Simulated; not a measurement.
Consider the following.

P₃N₅:
Space group C2/c (No. 15); a = 8.2017 Å, b = 5.9055 Å, c = 9.2603 Å, α = γ = 90.00°, β = 115.62°

```csv
atom,site,symmetry,x,y,z
P,4e,2,0.0000,0.5174,0.2500
P,8f,1,0.1338,0.2040,0.5551
N,8f,1,0.1451,0.3553,0.4000
N,8f,1,0.3685,0.1384,0.3087
N,4a,-1,0.0000,0.0000,0.0000
```
(The calculation used a cell of 16 atoms; values per cell refer to that cell.)

This is the PBE-relaxed structure.

All from plane-wave PAW PBE, unless another level is named. Give the formation energy from the elements (no fitted shifts).

-0.25 eV/atom.

Next, the smallest direct gap on the standard path?

3.81 eV.

And the band gap?

3.56 eV (indirect).

Predict the valence-band maximum.

at Γ.

The workflow started from a Materials Project entry (that database holds measured and hypothetical structures alike); the Crystallography Open Database copy checked does not list it. Whether it is the stable phase at ambient conditions was not checked. The cell was relaxed with PBE under the symmetry of its start; its stability against distortions is not shown here. The references are the lowest solids computed at this level, not always the standard phases (solids in place of the gases).

Potentials: the later of the program's two PAW sets.
